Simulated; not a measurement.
SnO$_{2}$ (rutile, P4_2/mnm) under volume change, plane-wave PAW LDA, shape and atoms relaxed at each volume.

| V (Å³/atom) | E − E(relaxed) (meV/atom) | P (GPa) | gap on the k-mesh (eV) |
|---|---|---|---|
| 10.791 | 73.8 | 24.36 | 2.27 |
| 11.147 | 30.7 | 14.75 | 1.87 |
| 11.503 | 7.1 | 6.71 | 1.50 |
| 11.859 | 0.0 | -0.01 | 1.16 |
| 12.214 | 6.4 | -5.58 | 0.86 |
| 12.570 | 24.0 | -10.13 | 0.59 |
| 12.926 | 50.7 | -13.78 | 0.36 |

What does a third-order Birch–Murnaghan fit give for V₀, B₀ and B′?

V₀ = 11.86 Å³/atom, B₀ = 202 GPa, B′ = 5.3.

How does the gap respond to pressure near equilibrium?

dE_g/d ln V ≈ -10.5 eV, so dE_g/dP = −(dE_g/d ln V)/B₀ ≈ 52 meV/GPa (for the gap sampled on this mesh).

Rutile symmetry was held at every volume. Phonons on a 2×2×3 q-mesh show no instability at the relaxed volume; the other volumes were not tested, and under pressure rutile SnO$_{2}$ is known to distort to the CaCl$_{2}$ type, so the most compressed rows may describe a symmetry-held structure. Spin–orbit coupling is left out wherever it is not named.

Potentials: the later of the program's two PAW sets.
